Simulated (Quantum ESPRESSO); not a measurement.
# Quadrupole interaction in NaYF₄ (changed cell)

```
CELL_PARAMETERS angstrom
      3.81881     0.00000     0.00000
      0.00000     3.81881     0.00000
      0.00000     0.00000     5.31805
ATOMIC_POSITIONS crystal
  Na 0.00000 0.00000 0.00000
  Y  0.50000 0.50000 0.50000
  F  0.50000 0.00000 0.73555
  F  0.50000 0.00000 0.26445
  F  0.00000 0.50000 0.73555
  F  0.00000 0.50000 0.26445
```
The cell was made here from a computed Materials Project entry: strained by -2 % along the unique axis and by +1 % across it, atoms relaxed (PBE without dispersion, pw.x of a modified build of Quantum ESPRESSO, symmetry kept). The parent is NaYF4 in P4/mmm; whether this form has been observed was not checked. Stability against distortions was not tested. The run has no spin polarisation.

Principal values are ordered |Vxx| ≤ |Vyy| ≤ |Vzz|, η = (Vxx − Vyy)/Vzz, and C_Q = eQVzz/h is given by its size. Cores are frozen. Against all-electron runs on small test molecules, this scheme's |Vzz| missed by −6 to +4 % (−29 % in KF) on F. Y had no test against all-electron runs.

Quadrupole moments taken as inputs (sizes, barn, from the tables of PySCF and pymatgen): ²³Na 0.104.

Question: What do the calculations give at each independent site (field gradients by PBE PAW (JTH datasets; density from pw.x of Quantum ESPRESSO, gradients reconstructed from it by a script), 30 Ha, k-mesh 6×6×4 through Γ)?

Answer: 
```csv
site,site symmetry,Vzz (10²¹ V/m²),η_Q,∣C_Q∣ (MHz)
Na (atom 1),4/mmm,under 0.2,–,under 0.49 (²³Na)
Y (atom 2),4/mmm,3.10,0.00,–
"F (atoms 3, 4, 5, 6)",2mm,3.04,0.42,–
```
